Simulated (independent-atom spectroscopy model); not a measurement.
# LaCoSi: X-ray fluorescence

Material: LaCoSi, density 6.229 g/cm³ (from a DFT-relaxed cell). Calculated with the Sherman equation for a thick sample under monochromatic light: primary fluorescence only, ideal detector. Only a fixed set of main lines is modelled (Kα, Kβ; from Sc Lℓ, Lη, Lα, Lβ1-4,6,15, Lγ1-3; from Gd Mα and Mβ, which are rough), and Siegbahn partners within 80 eV are merged at their weighted mean. Lines under 1 keV or 0.3 % are left out.

Conditions: 8.048 keV photons, incidence 45°, take-off 45° from the surface.

```tsv
energy (keV)	assignment	relative intensity	depth (μm)
4.121	La Lℓ	1.3	1.7
4.529	La Lη	0.56	1.9
4.649	La Lα1,2	38.5	2.0
5.042	La Lβ1	23.1	2.1
5.062	La Lβ4	2.9	2.2
5.143	La Lβ3	4.4	2.2
5.212	La Lβ6	0.39	2.2
5.384	La Lβ2,15	7.4	2.3
5.792	La Lγ1	3.1	1.7
6.069	La Lγ2,3	1.2	1.6
6.925	Co Kα1,2	100.0	1.8
7.649	Co Kβ1,3	15.3	2.0
```

The depth is the 1/e sampling depth of each line in this geometry.

Question: How do the shares of the listed intensity compare with the atomic fractions?

Answer: Co: 58.2 % of the intensity, 33.3 % of the atoms; La: 41.8 % of the intensity, 33.3 % of the atoms. Excitation, fluorescence yield and absorption in the matrix differ from line to line. No peak is listed for Si (not excited, outside the range or under the cut).
